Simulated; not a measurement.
Problem. Name crystals whose computed values (the unnamed program at the PBE level (PAW)) fall in these windows: gap (eV) 0.074 to 0.11; electron conductivity mass (mₑ) 0.053 to 0.075.

Solution. 

```csv
crystal,gap (eV),electron conductivity mass (mₑ)
"TePb, NiAs type",0.09,0.064
```
Others may fit too.

Not the usual ambient phase: TePb, NiAs type. The cell was relaxed under the symmetry of its start. Spin–orbit coupling is left out wherever it is not named.

Potentials: the later of the program's two PAW sets.
